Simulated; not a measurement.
Property card for two-dimensional ZrGeN$_{4}$Si

ZrGeN4Si:
```yaml
crystal:
  lattice:
    - [3.11605, 0.00000, 0.00000]
    - [-1.55802, 2.69858, 0.00000]
    - [0.00000, 0.00000, 41.00000]
  atoms:
    - { symbol: N, position: [0.66667, 0.33333, 0.41324] }
    - { symbol: Si, position: [0.00000, 0.00000, 0.42454] }
    - { symbol: N, position: [0.00000, 0.00000, 0.46732] }
    - { symbol: Zr, position: [0.33333, 0.66667, 0.49710] }
    - { symbol: N, position: [0.66667, 0.33333, 0.52656] }
    - { symbol: Ge, position: [0.66667, 0.33333, 0.57223] }
    - { symbol: N, position: [0.00000, 0.00000, 0.58676] }
```
Free-standing layer in the xy plane with vacuum along z and no interaction between images.

Method: plane-wave PAW PBE. Lattice and atoms are relaxed at this level; other levels are named.

Structure:

```json
{
  "In-plane lattice": "a = 3.116 Å",
  "distance_between_the_outermost_nuclei": "7.11 Å"
}
```

Electronic structure:

```json
{
 "band_gap": "1.16 eV (indirect)",
 "valence_band_maximum": "at Γ",
 "conduction_band_minimum": "at M",
 "Ionisation potential (Kohn–Sham)": "6.40 from the upper, 6.44 eV from the lower vacuum level",
 "Electron affinity (Kohn–Sham)": "5.23 from the upper, 5.28 eV from the lower vacuum level",
 "Electron effective mass, in the valley at M": "0.23 along x, 1.4 along y (mₑ)",
 "Hole effective mass, in the valley at Γ": "band 1: 1.0 mₑ; band 2: 0.32 mₑ",
 "step_of_the_vacuum_level_across_the_layer": "0.05 eV"
}
```

Space group P3m1 (Janus MA2Z4-type). The layer was typed in or built on a layer type; whether it exists free-standing was not checked. The PBE relaxation kept the symmetry of its start; its stability against distortions is not shown here. No spin polarisation was allowed. Scalar-relativistic: spin–orbit coupling is off unless named, which matters more the heavier the elements.

Potentials: the later of the program's two PAW sets.
